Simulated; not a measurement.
RbH (rock salt, Fm-3m) at seven volumes, the unnamed program at the PBE level (PAW), scaled uniformly. One row is withheld.

```json
[
 {"V (Å³/atom)": "25.191", "P (GPa)": "1.29", "gap on the k-mesh (eV)": "2.87"},
 {"V (Å³/atom)": "26.022", "P (GPa)": "?", "gap on the k-mesh (eV)": "?"},
 {"V (Å³/atom)": "26.852", "P (GPa)": "0.37", "gap on the k-mesh (eV)": "2.91"},
 {"V (Å³/atom)": "27.683", "P (GPa)": "0.00", "gap on the k-mesh (eV)": "2.92"},
 {"V (Å³/atom)": "28.513", "P (GPa)": "-0.31", "gap on the k-mesh (eV)": "2.93"},
 {"V (Å³/atom)": "29.344", "P (GPa)": "-0.59", "gap on the k-mesh (eV)": "2.93"},
 {"V (Å³/atom)": "30.174", "P (GPa)": "-0.83", "gap on the k-mesh (eV)": "2.94"}
]
```

**Question.** Fit the shown pressures and predict the withheld one.

**Answer.** P = (3/2)B₀(x^(7/2) − x^(5/2))[1 + (3/4)(B′ − 4)(x − 1)] with x = (V₀/V)^(2/3). Least squares on the six rows gives V₀ = 27.690 Å³/atom, B₀ = 11.4 GPa, B′ = 3.83. At V = 26.022, x = 1.0423 and P = 0.80 GPa. The run itself gave 0.80 GPa.

**Question.** Do the same for the gap.

**Answer.** A parabola in y = ln(V/V₀) gives E_g = 2.92 + (0.4)y + (-2)y² eV; at y = -0.0621 that is 2.89 eV. The run gave 2.89 eV.

The workflow started from an entry of the Crystallography Open Database (COD, 298 K). Its standing as an ambient phase is unchecked. The cell was relaxed with PBE under the symmetry of its start; its stability against distortions is not shown here. Scalar-relativistic: spin–orbit coupling is off unless named, which matters more the heavier the elements.

Potentials: the later of the program's two PAW sets.
